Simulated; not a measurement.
In PBEsol in a plane-wave PAW code, Al in the cubic phase (Fd-3m; Al on 8a, Al on 16d) relaxes to a = 7.430 Å.

Electronic character: metallic (no gap).

An equation-of-state fit gives a bulk modulus of 69.7 GPa. The relaxed-ion elastic constants in GPa are C11 = 93.3, C12 = 58.6, C44 = 32.3. The elastic constants imply a Debye temperature near 402 K. The highest mode at Γ lies at 500 cm^-1.

The start of the workflow was typed in or built on a structure type; neither database checked (COD, Materials Project) lists it. It is not the phase usual at ambient conditions (space group No. 225). Symmetry was held in the PBEsol relaxation. At this level the phase is dynamically unstable (imaginary phonons). As this level gives no gap, shear constants depend on the k-mesh and smearing (Fermi–Dirac, 0.1 eV here). As this level gives no gap, phonon frequencies hold no LO–TO term and depend on the k-mesh and smearing (Fermi–Dirac, 0.1 eV here).

Potentials: the earlier of the program's two PAW sets. The files were generated under PBE; for other functionals the program regenerates the frozen cores, and for LDA and PBEsol the local potential too.
